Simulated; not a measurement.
Relaxed Mg₃Sb₂ (A-La2O3 type, space group P-3m1):

```
Mg3Sb2
1.0
    4.55082     0.00000     0.00000
   -2.27541     3.94112     0.00000
    0.00000     0.00000     7.18056
Sb Mg
2 3
Direct
  0.33333   0.66667   0.22416
  0.66667   0.33333   0.77584
  0.00000   0.00000   0.00000
  0.33333   0.66667   0.63261
  0.66667   0.33333   0.36739
```

In each cell atom 1 (Sb, nearest neighbour Mg at 2.822 Å; its periodic images, 4.6 Å or more away, move with it) moves by s·(0.577, 0.577, 0.577) (along Cartesian [111]), the rest being held.

Computed with PBEsol (plane waves to 420 eV, PAW, scalar-relativistic). k mesh 10×10×6 (Γ-centred), Fermi-Dirac smearing 0.05 eV. Energies are smeared free energies. Mg3Sb2 was relaxed with its symmetry unable to fall. Spin-orbit coupling is left out, though Sb is heavy. ΔE is measured from the undisplaced structure.

Successive frames, forces in eV/Å:

```
frame        ΔE (meV/cell)                  F on Sb1               F on Sb2                F on Mg3               F on Mg4               F on Mg5
-----------  -------------  ------------------------  ---------------------  ----------------------  ---------------------  ---------------------
s = 0.224 Å          113.9  (-0.485, -0.632, -0.683)  (0.031, 0.034, 0.222)  (0.069, 0.037, -0.013)  (0.034, 0.030, 0.281)  (0.351, 0.531, 0.193)
s = 0.168 Å           63.4  (-0.379, -0.455, -0.494)  (0.023, 0.024, 0.167)  (0.053, 0.033, -0.004)  (0.027, 0.025, 0.199)  (0.276, 0.373, 0.131)
s = 0.112 Å           27.9  (-0.262, -0.293, -0.317)  (0.015, 0.015, 0.112)   (0.036, 0.027, 0.002)  (0.019, 0.018, 0.125)  (0.192, 0.233, 0.077)
```

Question: What are the energy and the forces in the next frame, s = 0.056 Å?

Answer: ΔE (meV/cell) = 6.9.

```csv
atom,Fx,Fy,Fz
Sb1,-0.135,-0.142,-0.152
Sb2,0.007,0.007,0.056
Mg3,0.018,0.016,0.004
Mg4,0.010,0.010,0.059
Mg5,0.100,0.109,0.033
```

(For displaced atoms, the force is minus the slope of the energy, and its curvature is a force constant, which sets phonon frequencies.)
